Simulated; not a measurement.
Ca (bcc (W type)), relaxed and computed with several functionals (plane waves, PAW).

```json
[
 {"functional": "PBEsol", "a (Å)": "(withheld)"},
 {"functional": "r²SCAN", "a (Å)": "4.425"},
 {"functional": "LDA", "a (Å)": "4.216"}
]
```

**Question.** Some entries are withheld; supply them.

**Answer.** 
- PBEsol, a (Å): 4.322

Not the usual ambient phase: Ca, bcc (W type). All cells were relaxed under the symmetry of their starts (and spin orders); stability against distortions was not tested throughout.

Potentials: the earlier of the program's two PAW sets. The files were generated under PBE; for other functionals the program regenerates the frozen cores, and for LDA and PBEsol the local potential too.

The program is a plane-wave DFT code.
